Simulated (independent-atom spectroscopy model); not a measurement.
# X-ray reflectivity of VO₂ / Hf / W / SrTiO₃

Model calculation of the specular X-ray reflectivity by Parratt recursion with Névot-Croce roughness and Henke factors; no beam divergence or background; θ is the grazing angle of incidence, not 2θ. Photon energy 6930.3 eV; layers from the top.

| layer | density (g/cm³) | thickness (nm) | roughness of its top (nm) |
| --- | --- | --- | --- |
| VO₂ | 4.17 | 1.59 | 0.53 |
| Hf | 12.99 | 3.07 | 0.33 |
| W | 18.79 | 15.6 | 0.55 |
| SrTiO₃ | 5.12 | substrate | 1 |

```
θ (°)  log₁₀ R
  0.1    -0.02
 0.15    -0.02
  0.2    -0.03
 0.25    -0.04
  0.3    -0.05
 0.35    -0.07
  0.4    -0.08
 0.45    -0.11
  0.5    -0.14
 0.55    -0.20
  0.6    -0.32
 0.65    -0.69
  0.7    -1.59
 0.75    -1.53
  0.8    -2.12
 0.85    -3.20
  0.9    -2.50
 0.95    -2.93
    1    -3.71
 1.05    -2.69
  1.1    -2.57
 1.15    -2.87
  1.2    -3.57
 1.25    -3.28
  1.3    -2.94
 1.35    -2.93
  1.4    -3.17
 1.45    -3.58
  1.5    -3.69
 1.55    -3.48
  1.6    -3.41
 1.65    -3.51
  1.7    -3.73
 1.75    -3.94
  1.8    -3.94
 1.85    -3.85
  1.9    -3.85
 1.95    -3.95
    2    -4.11
 2.05    -4.22
```

The reflectivity stays below one half from 0.6° on. Away from its ends the grid shows 6 minima deeper than 0.02 in log₁₀ R, and log₁₀ R is -4.2 at 2.05°.
